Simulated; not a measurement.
## PaF₂ in the CdI2-type structure

Level of theory: DFT, PBEsol, scalar-relativistic, collinear spin; plane waves to 420 eV with PAW datasets, 12×12×4 k-mesh, Gaussian smearing of 0.05 eV. The datasets are the program's generated set soft_2.

```xyz
3
Lattice="3.1431 0.0000 0.0000 -1.5715 2.7220 0.0000 0.0000 0.0000 7.8716" Properties=species:S:1:pos:R:3 pbc="T T T"
Pa    0.0000    0.0000    0.0000
F     0.0000    1.8147    1.6032
F     1.5715    0.9073    6.2685
```

The cell came from substitution into a structure type; whether the compound takes it is for experiment to say.

Magnetic state: ferromagnetic, site spin moments Pa 0.17 μB.

The run above is the reference. The same cell was run again with other input settings; several of them aren't fit for production, so the rows show the settings' effect and aren't properties of the material.

| keys changed | outcome | ΔE (meV/atom) | P (GPa) | gap on the mesh (eV) | cell moment (μB) | largest force component (eV/Å) | SCF iterations | rough core-seconds | new warnings |
| --- | --- | --- | --- | --- | --- | --- | --- | --- | --- |
| none (reference) | converged | 0.0 | 0.0 | metal | 0.25 | 0.001 | – | – | – |

ΔE is the energy with the smearing extrapolated to zero. It is left out where the change alters the Hamiltonian or the spin treatment. The varied runs start from atomic densities (corrected by the program's trained start where that serves), with the default search for lower states unless a row changes it, while the reference went on from a saved state, so a magnet may end in another state whatever the setting.

Problem. What happens with these changes: scf.occupations.method: "gaussian" → "cold"; scf.occupations.width: 0.05 → 0.025; scf.mixing.algorithm: "anderson"; scf.mixing.beta: 0.2?

Solution. outcome converged, ΔE (meV/atom) 0.1, P (GPa) 0.0, gap on the mesh (eV) metal, cell moment (μB) 0.23, largest force component (eV/Å) 0.005, SCF iterations 19, rough core-seconds 50.

Problem. What happens with these changes: hamiltonian.xc: "pbesol" → "r2scan"?

Solution. outcome converged, P (GPa) 2.2, gap on the mesh (eV) metal, cell moment (μB) 0.82, largest force component (eV/Å) 0.188, SCF iterations 25, rough core-seconds 110, new warnings cutoff below recommended.

1 further run (cut off, refused for memory, with changed atoms or starts, or in doubt) is left out.

Of the reference: No spin–orbit coupling, a notable omission for heavy elements. The run wasn't fully tested for a lower electronic state. The program warned that the potential is rough where the density is thin (voids or gaps), so long spacings are poorly fixed. Site moments are of spin, integrated over atomic spheres. The structure is built of weakly bound layers, and this functional has no dispersion term, so their spacing and all that hangs on it (volume, the soft elastic constants, low modes, dielectric constants) are poorly given.
